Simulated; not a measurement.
## AgPt2 as a free-standing sheet: computed properties

AgPt2:
```yaml
crystal:
  lattice:
    - [4.53785, 0.00000, 0.00000]
    - [-2.26892, 3.92989, 0.00000]
    - [0.00000, 0.00000, 26.00000]
  atoms:
    - { symbol: Ag, position: [0.00000, 0.00000, 0.50000] }
    - { symbol: Pt, position: [0.33333, 0.66667, 0.50000] }
    - { symbol: Pt, position: [0.66667, 0.33333, 0.50000] }
```
The layer is periodic in x and y and isolated along z.

Method: r²SCAN+D4 in a plane-wave PAW code. Lattice and atoms are relaxed at this level; other levels are named.

**Structure**

- In-plane lattice: a = 4.538 Å
- Distance between the outermost nuclei: 0.00 Å

**Electronic structure**

- Electronic character = metallic
- Work function = 6.38 eV

Space group P6/mmm. The layer was typed in or built on a layer type; whether it exists free-standing was not checked. It is flat by the symmetry kept. Symmetry was held in the r²SCAN+D4 relaxation; its stability against distortions is not shown here. No spin polarisation was allowed. The pairwise dispersion correction was not fitted to metals. Spin–orbit coupling is left out wherever it is not named.

Potentials: the later of the program's two PAW sets.
